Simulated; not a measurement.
## CsRb2PdF5: ⁸⁵Rb NMR of the central transition

Cell: a computed structure from the Materials Project (it need not be an observed phase), atoms as given.

Space group P4/mbm (No. 127); a = 7.7409, c = 6.5418 Å.

| site | Wyckoff | site symmetry | x | y | z |
| --- | --- | --- | --- | --- | --- |
| Cs | 2a | 4/m.. | 0.5000 | 0.5000 | 0.0000 |
| Rb | 4h | m.2m | 0.1781 | 0.3219 | 0.5000 |
| Pd | 2d | m.mm | 0.0000 | 0.5000 | 0.0000 |
| F9 | 8k | ..m | 0.1286 | 0.6286 | 0.7841 |
| F17 | 2b | 4/m.. | 0.0000 | 0.0000 | 0.5000 |

One atom of each set is listed.

The numbers come from a DFT calculation (r2SCAN, plane waves and PAW, scalar-relativistic, 500 eV cutoff, Γ-centred 3×3×3 k-points, Fermi–Dirac smearing 0.02 eV).

⁸⁵Rb has I = 5/2 and Q = 276.0 mb (Pyykkö 2018); at 7.05 T its Larmor frequency is ν₀ = 29.1 MHz. Only the quadrupole interaction is simulated: positions count from each site's isotropic chemical shift, and shift anisotropy, dipolar and J coupling are left out.

Q: Simulate the second-order pattern (static powder, Gaussian broadening 60 kHz) of site Rb (8 F at 2.82–3.04 Å).

A: The calculation gives C_Q = -30.8 MHz and η = 0.46, so ν_Q = 4.63 MHz and the centre of gravity lies at -7219 ppm (-210 kHz).

(offset (kHz), height): (-1033.6, 0), (-963.9, 16), (-894.2, 42), (-824.5, 46), (-754.9, 49), (-685.2, 52), (-615.5, 56), (-545.8, 62), (-476.1, 70), (-406.5, 88), (-336.8, 100), (-267.1, 80), (-197.4, 72), (-127.7, 69), (-58.0, 68), (11.6, 65), (81.3, 58), (151.0, 67), (220.7, 95), (290.4, 80), (360.1, 49), (429.7, 41), (499.4, 15), (569.1, 0)

With ν_Q/ν₀ up to 0.16, terms beyond second order are no longer negligible.

The largest force is 0.4 eV/Å, so the atoms aren't at the calculated equilibrium and relaxing them would move these values. Without spin–orbit coupling (the program notes it for Rb) the gradients can shift by some per cent, and by up to a factor of two, as the program warns.

The run behind this (18 atoms in its input) took 49 s (wall time) on one thread of Arm Neoverse V2. Launch command: `dft run input.yaml --threads 1 --pin off --max-ram 2560MiB --backend cpu --events-out ev --progress --plain --runs-dir out`. The host was shared, and the program was a development build.
